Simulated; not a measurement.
CaO (rock salt), relaxed and computed with several functionals (plane waves, PAW).

```tsv
functional	a (Å)	gap (eV)	ΔH_f (eV/atom)	B₀ by P(V) fit (GPa)	electron conductivity mass (mₑ)
LDA	(withheld)	(withheld)	(withheld)	(withheld)	(withheld)
r²SCAN	4.795	4.20	-3.19	117	0.56
PBE	4.831	3.66	-2.93	105	0.57
```

Question: Complete the blanks.

Answer: 
- LDA, a (Å): 4.707
- LDA, gap (eV): 3.45
- LDA, ΔH_f (eV/atom): -3.19
- LDA, B₀ by P(V) fit (GPa): 129
- LDA, electron conductivity mass (mₑ): 0.53

All cells were relaxed under the symmetry of their starts (and spin orders); stability against distortions was not tested throughout.

Potentials: the earlier of the program's two PAW sets. The files were generated under PBE; for other functionals the program regenerates the frozen cores, and for LDA and PBEsol the local potential too.

The program is a plane-wave DFT code.

Formation energies count from the lowest solids of the elements computed at the same level, not from gases.
